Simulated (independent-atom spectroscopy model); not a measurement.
Calculated for a thin film: kinematic factor at the mean atomic weight, Rutherford cross section in the laboratory frame with L'Ecuyer screening, area = atoms × cross section. Energy loss, isotope splitting and nuclear resonances are left out, resolution is ideal, and atoms about as light as the ion give no peak. Conditions: 2 MeV ⁴He ions, scattering angle 150°.

Question: Which composition gives this spectrum?

| energy (keV) | relative intensity |
| --- | --- |
| 1581 | 81.7 |
| 1655 | 100.0 |

In this model the signal per atom, relative to the largest, is 0.726 for the peak at 1581, 1.00 for the peak at 1655.

A. Cu₁₃Se₈
B. Cu₂Se
C. Cu₉Se₈
D. Cu₁₁Se₆

Answer: C. Assignments: 1581 Cu, 1655 Se. Intensity over signal per atom gives Cu 81.7/0.726 ≈ 110, Se 100.0/1.00 ≈ 100, in the ratio 9 : 8.
